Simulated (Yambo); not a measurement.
```
WSe2
1.0
    3.27127     0.00000     0.00000
   -1.63563     2.83300     0.00000
    0.00000     0.00000    16.30000
Se W
2 1
Direct
  0.00000   0.00000   0.89737
  0.00000   0.00000   0.10263
  0.33333   0.66667   0.00000
```

Response from Yambo on PBE (pw.x of Quantum ESPRESSO, ONCV potentials, without SOC) bands: 24×24×1 mesh, 51 bands, 2 Ry local-field block, 0.2 eV broadening.

Q: Give the static in-plane polarisability without and with local fields.

A: 
```csv
field along,"α(0), independent particles (Å)","α(0), RPA with local fields (Å)",screening length 2πα (Å)
x,7.53,7.26,45.6
```
Electronic (clamped-ion) response only. Spin-orbit coupling, left out here, changes gap and response of such heavy elements. Convergence of the RPA response with its 24×24×1 mesh was not tested.

Geometry relaxed with PBEsol.
